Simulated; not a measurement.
With plane-wave PAW PBEsol, GaAs in the hexagonal phase (P6_222; Ga on 3d, As on 3c) relaxes to a = 4.018 Å, c = 8.782 Å. Against the elements it lies at -0.15 eV/atom, with no fitted shifts.

Electronic character: no gap, with almost no states at the Fermi level (zero-gap or semimetallic).

The bulk modulus is 73.9 GPa.

The start of the workflow was typed in or built on a structure type; neither database checked (COD, Materials Project) lists it. It is not the phase usual at ambient conditions (space group No. 216). The cell was relaxed with PBEsol under the symmetry of its start; whether a distortion lowers the energy is not shown. The references are the lowest solids computed at this level, not always the standard phases. Spin–orbit coupling is left out wherever it is not named.

Potentials: the earlier of the program's two PAW sets. The files were generated under PBE; for other functionals the program regenerates the frozen cores, and for LDA and PBEsol the local potential too.
